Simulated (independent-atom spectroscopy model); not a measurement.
# X-ray reflectivity of BaTiO₃ / InSb / MoSe₂ / Fe / Si

Calculated: specular X-ray reflectivity by Parratt recursion with Névot-Croce roughness and Henke factors; no beam divergence or background; θ is the grazing angle of incidence, not 2θ. Photon energy 17479.3 eV; layers from the top.

```csv
layer,density (g/cm³),thickness (nm),roughness of its top (nm)
BaTiO₃,5.5,5.61,0.86
InSb,5.06,2.36,0.66
MoSe₂,6.6,4.42,0.79
Fe,7.07,8.19,0.7
Si,2.33,substrate,0.44
```

(θ (°), log₁₀ R): (0.070, -0.01), (0.090, -0.02), (0.110, -0.03), (0.130, -0.05), (0.150, -0.12), (0.170, -0.51), (0.190, -1.27), (0.210, -0.95), (0.230, -1.32), (0.250, -2.84), (0.270, -2.08), (0.290, -1.80), (0.310, -2.08), (0.330, -3.11), (0.350, -3.15), (0.370, -2.57), (0.390, -2.64), (0.410, -3.10), (0.430, -3.37), (0.450, -3.02), (0.470, -2.98), (0.490, -3.31), (0.510, -4.46), (0.530, -4.06), (0.550, -3.49), (0.570, -3.45), (0.590, -3.75), (0.610, -4.31), (0.630, -4.26), (0.650, -4.00), (0.670, -4.04), (0.690, -4.34), (0.710, -4.63), (0.730, -4.51), (0.750, -4.43), (0.770, -4.58), (0.790, -4.95), (0.810, -5.06), (0.830, -4.82), (0.850, -4.73), (0.870, -4.84), (0.890, -5.05), (0.910, -5.15), (0.930, -5.12), (0.950, -5.15), (0.970, -5.31), (0.990, -5.52), (1.010, -5.61), (1.030, -5.56), (1.050, -5.55), (1.070, -5.62), (1.090, -5.71), (1.110, -5.77), (1.130, -5.83), (1.150, -5.90), (1.170, -6.00), (1.190, -6.08), (1.210, -6.13), (1.230, -6.17), (1.250, -6.25)

The reflectivity stays below one half from 0.17° on. Away from its ends the grid shows 10 minima deeper than 0.02 in log₁₀ R, and log₁₀ R is -6.3 at 1.25°.
